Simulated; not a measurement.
CdSiP$_{2}$:
```
CdSiP2
1.0
   -2.84718     2.84718     5.24074
    2.84718    -2.84718     5.24074
    2.84718     2.84718    -5.24074
Cd Si P
2 2 4
Cartesian
  0.00000   2.84718   2.62037
  0.00000   0.00000   0.00000
  2.84718   0.00000   2.62037
  0.00000   0.00000   5.24074
  1.42359   1.68652  -1.31019
  1.42359   1.16066   3.93056
  4.00784   1.42359   1.31019
 -1.16066   1.42359   6.55093
```

r²SCAN in a plane-wave PAW code gives a gap of 1.60 eV without spin–orbit coupling, maximum at Γ, minimum at Γ.

Problem. What happens when spin–orbit coupling is switched on?

Solution. The gap is nearly the same, to 1.60 eV; maximum at Γ, minimum at Γ.

Problem. Give the hole effective mass with spin–orbit coupling.

Solution. 0.17, 0.45, 0.45 mₑ (principal values).

Space group I-42d (chalcopyrite). Symmetry was held in the r²SCAN relaxation.

Potentials: the later of the program's two PAW sets.
